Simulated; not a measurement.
**How far is this Sc2Al from the hull?**

All numbers below come from an electronic-structure code, DFT PBE, scalar-relativistic, plane waves, PAW. Settings: cutoff 420 eV, Γ-centred meshes spaced at most about 0.3 Å⁻¹, and about 0.25 Å⁻¹ or finer for metals (2π included), Gaussian smearing. Spin is collinear in cells that carry moments; the others ran without spin or lost their moments.

Formation energies are uncorrected and refer to the elements' standard structures at the same level.

All energies are static (0 K, no zero-point motion). Another magnetic order may lie lower.

The competitors are the elements and 5 reference phases of this chemical system (from databases or known types: Sc2Al, Sc3Al, ScAl, ScAl2, ScAl3), relaxed at the same level; other known phases may be missing.

The candidate was reached from: Sc and Al ordered on hcp sites.

```cif
data_structure
_symmetry_space_group_name_H-M 'P-62m'
_symmetry_Int_Tables_number 189
_cell_length_a 5.6505
_cell_length_b 5.6505
_cell_length_c 4.7556
_cell_angle_alpha 90.000
_cell_angle_beta 90.000
_cell_angle_gamma 120.000
_cell_volume 131.49
loop_
_atom_site_label
_atom_site_type_symbol
_atom_site_symmetry_multiplicity
_atom_site_Wyckoff_symbol
_atom_site_fract_x
_atom_site_fract_y
_atom_site_fract_z
_atom_site_occupancy
Sc1 Sc 1 a 0.00000 0.00000 0.00000 1
Sc2 Sc 3 g 0.37416 0.00000 0.50000 1
Al1 Al 2 c 0.66667 0.33333 0.00000 1
```

Problem. Where does it stand against these competitors?

Solution. Not the lowest form: another structure of the same formula lies lower. Its formation energy is -0.176 eV/atom. The lowest competing phase at this composition is this:

```csv
phase,space group,source,share of atoms,ΔE_f (eV/atom)
Sc2Al,P6_3/mmc (No. 194),Materials Project,1.0000,-0.350
```

The candidate lies 174 meV/atom above this phase. The candidate matches no cell in the subsets of the Crystallography Open Database and the Materials Project at hand. It is metastable at best. Whether it is a true minimum wasn't tested by phonons. It carries parallel moments up to 0.3 μB.
